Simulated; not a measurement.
# How far is this TaGe from the hull?

These are results of an electronic-structure code, DFT PBE, scalar-relativistic, plane waves, PAW, not measurements. All cells share a 420 eV cutoff and Γ-centred k meshes spaced at most about 0.3 Å⁻¹ (about 0.25 or finer for metals, 2π included). No spin polarisation.

The zero of energy is the elements' standard structures at the same level; no fitted shifts are applied.

Temperature and zero-point effects are left out. These runs have no spin–orbit coupling, which can matter for Ta.

The competitors are the elements and 3 reference phases of this chemical system (from databases or known types: Ta3Ge, Ta5Ge3, TaGe2), relaxed at the same level; other known phases may be missing.

The candidate was reached from: SnAu type (P6_3/mmc).

```
Ta Ge
1.0
     3.08172    0.00000    0.00000
    -1.54086    2.66885    0.00000
     0.00000    0.00000    8.27485
Ta Ge
2 2
Direct
  0.00000 0.00000 0.00000
  0.00000 0.00000 0.50000
  0.33333 0.66667 0.25000
  0.66667 0.33333 0.75000
```

Q: Where does it stand against these competitors?

A: Not stable. Its formation energy is -0.129 eV/atom. The lowest competing mixture at this composition is this:

```
 phase       space group             source  share of atoms  ΔE_f (eV/atom)
 TaGe2  P6_222 (No. 180)                COD          0.4286          -0.223
Ta5Ge3  I4/mcm (No. 140)  Materials Project          0.5714          -0.365
```

The mixture lies at -0.304 eV/atom, and the candidate lies 175 meV/atom above it. The candidate matches no cell in the subsets of the Crystallography Open Database and the Materials Project at hand. It is metastable at best. Whether it is a true minimum wasn't tested by phonons.
